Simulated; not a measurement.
Task: Name crystals whose computed values (the unnamed program at the r²SCAN level (PAW)) fall in these windows: HSE06 gap (eV) 0.69 to 0.89; B₀ by P(V) fit (GPa) 25 to 34.

Result: 

| crystal | HSE06 gap (eV) | B₀ by P(V) fit (GPa) |
|---|---|---|
| Li3Bi, Fm-3m (Li on 8c, Li on 4b, Bi on 4a) | 0.80 | 29.7 |
Others may fit too.

Standing as an ambient phase not checked: Li3Bi, Fm-3m (Li on 8c, Li on 4b, Bi on 4a). Perhaps ordered models of mixed-site phases: Li3Bi, Fm-3m (Li on 8c, Li on 4b, Bi on 4a). The cell was relaxed under the symmetry of its start. Spin–orbit coupling is left out wherever it is not named.

Potentials: the later of the program's two PAW sets.
